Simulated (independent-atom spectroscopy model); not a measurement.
Simulated: angle-resolved photoelectron peak ratio of a uniform film on a substrate, with effective attenuation lengths from TPP-2M inelastic mean free paths (nominal band gaps) corrected for elastic scattering by the single-scattering albedo, Dirac-Hartree-Slater cross sections, magic-angle geometry in the dipole approximation. Angles are from the surface normal. Film MgF₂ (3.1 g/cm³) on SrTiO₃ (5.12 g/cm³), photon energy 9251.7 eV, peaks Mg 1s (film) and Ti 1s (substrate).

Attenuation lengths: 15.6 nm for the film peak in the film, 9.11 nm for the substrate peak in the film and 5.83 nm in the substrate.

Q: The model is R = R∞·[1 − exp(−d/(L_f cos θ))]/exp(−d/(L_s cos θ)), with L_f and L_s the lengths of the film and substrate peaks in the film, and R∞ = 0.4781 the ratio of the two bulk signals. How thick is the film?

```csv
emission angle (°),film/substrate ratio
0,0.340
10,0.348
20,0.375
30,0.426
40,0.522
45,0.600
50,0.711
55,0.882
```

A: d = 6.6 nm. At normal emission 1 − exp(−d/L_f) = 0.345 and exp(−d/L_s) = 0.484, which gives R ≈ 0.340.
